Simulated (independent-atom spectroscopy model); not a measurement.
Calculated: specular X-ray reflectivity by Parratt recursion with Névot-Croce roughness and Henke factors; no beam divergence or background; θ is the grazing angle of incidence, not 2θ. Photon energy 6930.3 eV (λ = 1.7890 Å).

Question: A film of WS₂ lies on MgO (density 3.58 g/cm³, roughness 0.36 nm). What thickness, density and surface roughness give this curve?

(θ (°), log₁₀ R): (0.100, -0.02), (0.150, -0.03), (0.200, -0.04), (0.250, -0.06), (0.300, -0.08), (0.350, -0.13), (0.400, -0.29), (0.450, -1.03), (0.500, -1.04), (0.550, -1.58), (0.600, -1.82), (0.650, -1.70), (0.700, -2.17), (0.750, -2.54), (0.800, -2.22), (0.850, -2.42), (0.900, -3.12), (0.950, -2.85), (1.000, -2.70), (1.050, -3.08), (1.100, -3.74), (1.150, -3.20), (1.200, -3.16), (1.250, -3.69), (1.300, -4.16), (1.350, -3.55), (1.400, -3.59), (1.450, -4.25), (1.500, -4.52), (1.550, -3.91), (1.600, -3.99), (1.650, -4.80), (1.700, -4.86), (1.750, -4.25), (1.800, -4.37), (1.850, -5.31), (1.900, -5.17), (1.950, -4.59), (2.000, -4.73), (2.050, -5.72), (2.100, -5.46), (2.150, -4.92), (2.200, -5.06), (2.250, -5.98), (2.300, -5.71), (2.350, -5.23), (2.400, -5.37), (2.450, -6.13), (2.500, -5.94), (2.550, -5.54), (2.600, -5.67), (2.650, -6.25), (2.700, -6.14), (2.750, -5.82), (2.800, -5.94), (2.850, -6.38), (2.900, -6.33), (2.950, -6.10), (3.000, -6.20), (3.050, -6.52)

Answer: The curve was made with thickness 25.3 nm, density 6.96 g/cm³ and roughness 0.71 nm. In a fit the fringe spacing fixes the thickness, the fringe contrast, and the critical angle where the film's is the higher one, the density, and the decay at high angle the roughness. Three successive clear minima on this grid, from 2.45° to 2.85°, give λ/(2Δsin θ) ≈ 26 nm without a refraction correction.
